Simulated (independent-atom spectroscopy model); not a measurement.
Simulated: specular X-ray reflectivity by Parratt recursion with Névot-Croce roughness and Henke factors; no beam divergence or background; θ is the grazing angle of incidence, not 2θ. Photon energy 8047.8 eV (λ = 1.5406 Å).

Task: A film of Sn lies on SiC (density 3.21 g/cm³, roughness 0.54 nm). What thickness, density and surface roughness give this curve?

```tsv
θ (°)	log₁₀ R
0.1	-0.03
0.15	-0.05
0.2	-0.07
0.25	-0.11
0.3	-0.25
0.35	-0.41
0.4	-0.66
0.45	-1.01
0.5	-1.49
0.55	-2.13
0.6	-2.65
0.65	-2.47
0.7	-2.33
0.75	-2.33
0.8	-2.45
0.85	-2.68
0.9	-3.03
0.95	-3.57
1	-4.28
1.05	-4.03
1.1	-3.69
1.15	-3.56
1.2	-3.58
1.25	-3.70
1.3	-3.93
1.35	-4.30
1.4	-4.95
1.45	-7.03
1.5	-5.27
1.55	-4.83
1.6	-4.68
1.65	-4.68
1.7	-4.79
1.75	-5.00
1.8	-5.34
1.85	-5.87
1.9	-6.50
1.95	-6.21
2	-5.88
2.05	-5.75
```

Result: The curve was made with thickness 9.46 nm, density 7.19 g/cm³ and roughness 0.8 nm. In a fit the fringe spacing fixes the thickness, the fringe contrast, and the critical angle where the film's is the higher one, the density, and the decay at high angle the roughness. Three successive clear minima on this grid, from 1° to 1.9°, give λ/(2Δsin θ) ≈ 9.8 nm without a refraction correction.
